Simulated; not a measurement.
Rb2TlSbCl6 in space group Fm-3m (No. 225; Rb on 8c, Tl on 4b, Sb on 4a, Cl on 24e) under volume change, DFT-r²SCAN with PAW potentials, atoms relaxed at each volume in a fixed cubic cell.

```tsv
V (Å³/atom)	E − E(relaxed) (meV/atom)	P (GPa)	gap on the k-mesh (eV)
32.453	20.6	2.28	1.08
33.523	8.5	1.36	1.29
34.593	2.0	0.61	1.49
35.663	0.0	0.00	1.68
36.733	1.8	-0.52	1.84
37.803	6.7	-0.94	1.99
38.873	14.2	-1.27	2.13
```

Q: What does a third-order Birch–Murnaghan fit give for V₀, B₀ and B′?

A: V₀ = 35.65 Å³/atom, B₀ = 18.7 GPa, B′ = 5.5.

Q: How does the gap respond to pressure near equilibrium?

A: dE_g/d ln V ≈ 5.8 eV, so dE_g/dP = −(dE_g/d ln V)/B₀ ≈ -310 meV/GPa (for the gap sampled on this mesh).

The first step of the workflow began from a Materials Project structure, measured or hypothetical; the Crystallography Open Database copy checked does not list it. Its standing as an ambient phase is unchecked. The r²SCAN relaxation kept the symmetry of its start; whether a distortion lowers the energy is not shown. Scalar-relativistic: spin–orbit coupling is off unless named, which matters more the heavier the elements.

Potentials: the later of the program's two PAW sets.
